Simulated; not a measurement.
## Sc2CS2: reading a single point

```yaml
crystal:
  lattice:
    - [3.37868, 0.00000, 0.00000]
    - [-1.68934, 2.92602, 0.00000]
    - [0.00000, 0.00000, 8.83376]
  atoms:
    - { symbol: Sc, position: [0.33330, 0.66670, 0.14100] }
    - { symbol: Sc, position: [0.66670, 0.33330, 0.85900] }
    - { symbol: S, position: [0.33330, 0.66670, 0.66700] }
    - { symbol: S, position: [0.66670, 0.33330, 0.33300] }
    - { symbol: C, position: [0.00000, 0.00000, 0.00000] }
```

Single point with PBE, no spin polarisation. Cutoff 420 eV, PAW datasets, 9×9×3 Γ-centred k mesh, cold filling (width 0.0364 eV).

Stress: The pressure is 2.2 GPa (compression positive), so with the atoms held at these fractions the cell would first expand; the forces are large, so a full relaxation may end otherwise. The principal stresses 1.5, 1.5, 3.6 GPa differ, so its shape would change too.
Forces: The largest is on Sc1 (and as large on other atoms): 1.20 eV/Å, components (0.00, 0.00, 1.20). It makes 123° with the line to a nearest neighbour, C5 at 2.31 Å.
At the Fermi level: It is a metal, with about 4 states/eV a cell as the mean within 0.25 eV of the Fermi level, mostly S p (58 %), C p (21 %) and Sc d (18 %).
Contacts: Sc–C at 2.31 Å: least valence density 0.38 e/Å³ and ELF 0.24 there. Sc–S at 2.58 Å: least valence density 0.31 e/Å³ and ELF 0.19 there. Both are smooth PAW fields, read partly inside the augmentation spheres.

Origin: a known structure type with other elements, at an estimated volume, so it need not be a known compound. Caveats: many states at the Fermi level without spin polarisation, so a magnetic state may lie lower.

The run behind this (5 atoms in its input) took 46 s of wall time on one thread (processor not recorded). The program was a development build.
